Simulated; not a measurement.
Al$_{2}$ZnTe$_{4}$ in space group I-4 (No. 82; Al on 2d, Al on 2b, Zn on 2a, Te on 8g) at seven volumes, r²SCAN (plane waves, PAW), shape and atoms relaxed at each. One row is withheld.

```csv
V (Å³/atom),P (GPa)
28.255,4.09
29.186,2.52
30.118,?
31.049,0.00
31.981,-0.95
32.912,-1.76
33.844,-2.45
```

**Question.** Fit the shown pressures and predict the withheld one.

**Answer.** P = (3/2)B₀(x^(7/2) − x^(5/2))[1 + (3/4)(B′ − 4)(x − 1)] with x = (V₀/V)^(2/3). Least squares on the six rows gives V₀ = 31.061 Å³/atom, B₀ = 34.8 GPa, B′ = 4.60. At V = 30.118, x = 1.0208 and P = 1.15 GPa. The run itself gave 1.15 GPa.

The workflow started from a Materials Project entry (that database holds measured and hypothetical structures alike); the Crystallography Open Database files this formula in space group No. 82, but the cells were not matched. Its standing as an ambient phase is unchecked. Symmetry was held in the r²SCAN relaxation; whether a distortion lowers the energy is not shown. Spin–orbit coupling is left out wherever it is not named.

Potentials: the later of the program's two PAW sets.
